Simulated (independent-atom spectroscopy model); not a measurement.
X-ray fluorescence of ErFeO₃

Material: ErFeO₃, density 8.112 g/cm³ (from a DFT-relaxed cell). Calculated with the Sherman equation for a thick sample under monochromatic light: primary fluorescence only, ideal detector. Only a fixed set of main lines is modelled (Kα, Kβ; from Sc Lℓ, Lη, Lα, Lβ1-4,6,15, Lγ1-3; from Gd Mα and Mβ, which are rough), and Siegbahn partners within 80 eV are merged at their weighted mean. Lines under 1 keV or 0.3 % are left out.

Conditions: 20.216 keV photons, incidence 60°, take-off 40° from the surface.

```csv
energy (keV),assignment,relative intensity,depth (μm)
1.405,"Er Mα1,2",0.98,0.39
6.151,Er Lℓ,3.3,3.8
6.400,"Fe Kα1,2",58.0,4.2
6.944,"Er Lα1,2",100.0,5.0
7.058,Er Lη,1.8,5.1
7.058,"Fe Kβ1,3",9.6,5.1
7.745,Er Lβ4,11.5,4.2
7.811,Er Lβ1,55.0,4.3
7.909,Er Lβ6,0.91,4.4
7.939,Er Lβ3,16.6,4.5
8.189,"Er Lβ2,15",16.3,4.8
9.088,Er Lγ1,7.8,3.5
9.412,"Er Lγ2,3",4.7,3.0
```

The depth is the 1/e sampling depth of each line in this geometry.

Q: How do the shares of the listed intensity compare with the atomic fractions?

A: Er: 76.4 % of the intensity, 20.0 % of the atoms; Fe: 23.6 % of the intensity, 20.0 % of the atoms. Excitation, fluorescence yield and absorption in the matrix differ from line to line. No peak is listed for O (not excited, outside the range or under the cut).
